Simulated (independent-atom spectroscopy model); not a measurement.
Simulated: angle-resolved photoelectron peak ratio of a uniform film on a substrate, with effective attenuation lengths from TPP-2M inelastic mean free paths (nominal band gaps) corrected for elastic scattering by the single-scattering albedo, Dirac-Hartree-Slater cross sections, magic-angle geometry in the dipole approximation. Angles are from the surface normal. Film TiO₂ (3.73 g/cm³) on Al₂O₃ (3.95 g/cm³), photon energy 1253.6 eV, peaks Ti 2p3/2 (film) and Al 2s (substrate).

Attenuation lengths: 1.56 nm for the film peak in the film, 2.10 nm for the substrate peak in the film and 2.39 nm in the substrate.

**Question.** The model is R = R∞·[1 − exp(−d/(L_f cos θ))]/exp(−d/(L_s cos θ)), with L_f and L_s the lengths of the film and substrate peaks in the film, and R∞ = 2.922 the ratio of the two bulk signals. How thick is the film?

| emission angle (°) | film/substrate ratio |
| --- | --- |
| 0 | 11.7 |
| 10 | 12.0 |
| 20 | 13.1 |
| 30 | 15.3 |
| 40 | 19.8 |
| 45 | 23.7 |
| 50 | 29.8 |
| 55 | 40.3 |

**Answer.** d = 3.2 nm. At normal emission 1 − exp(−d/L_f) = 0.871 and exp(−d/L_s) = 0.219, which gives R ≈ 11.7.
